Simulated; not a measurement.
W$_{2}$C (CdI2 type, space group P-3m1)

```
W2C
1.0
    3.00883     0.00000     0.00000
   -1.50442     2.60573     0.00000
    0.00000     0.00000     4.62296
C W
1 2
Direct
  0.00000   0.00000   0.00000
  0.33333   0.66667   0.25550
  0.66667   0.33333   0.74450
```

The slice is a (1 -1 0 0) plane (indices of the conventional cell) through the point (0.000, 0.000, 0.000) (fractional), spanned by u = [110] and v = [001] in vectors of this cell: u (3.01 Å) and v (4.62 Å, at 90° to u). It covers one period; positions are fractions (u, v).

Method: PBEsol-D3(BJ) (plane waves to 420 eV, PAW, scalar-relativistic). k mesh 18×18×10. Near the nuclei the fields are pseudised (PAW); where an atom keeps semicore shells as valence, they peak there. Spin-orbit coupling is left out, though W is heavy. W2C is run without spin polarisation. W2C was placed on the CdI2 prototype; this ordered cell is a model of the hexagonal subcarbide, for which such a structure has been reported. W2C was relaxed with its symmetry unable to fall.

Q: Predict the map of the electrostatic potential energy of an electron, from the cell's mean on the slice.

A: 
| v \ u | 0.00 | 0.12 | 0.25 | 0.38 | 0.50 | 0.62 | 0.75 | 0.88 |
|---|---|---|---|---|---|---|---|---|
| 0.88 | x | x | <8.0 | <8.0 | <8.0 | <8.0 | <8.0 | x |
| 0.75 | 12.8 | 11.4 | <8.0 | <8.0 | x | <8.0 | <8.0 | 11.4 |
| 0.62 | 15.0 | 13.8 | 9.9 | <8.0 | <8.0 | <8.0 | 9.9 | 13.8 |
| 0.50 | 16.3 | 15.7 | 13.8 | 11.4 | 10.2 | 11.4 | 13.8 | 15.7 |
| 0.38 | 15.0 | 13.8 | 9.9 | <8.0 | <8.0 | <8.0 | 9.9 | 13.8 |
| 0.25 | 12.8 | 11.4 | <8.0 | <8.0 | x | <8.0 | <8.0 | 11.4 |
| 0.12 | x | x | <8.0 | <8.0 | <8.0 | <8.0 | <8.0 | x |
| 0.00 | x | x | x | 10.2 | 10.1 | 10.2 | x | x |

Values: electrostatic potential energy of an electron, from the cell's mean, in eV. Points within 0.9 Å of a nucleus are blanked (x), as the pseudised field means little there. Values under 8 eV are set to 8. The zero, the cell's mean, hangs on the PAW cores.
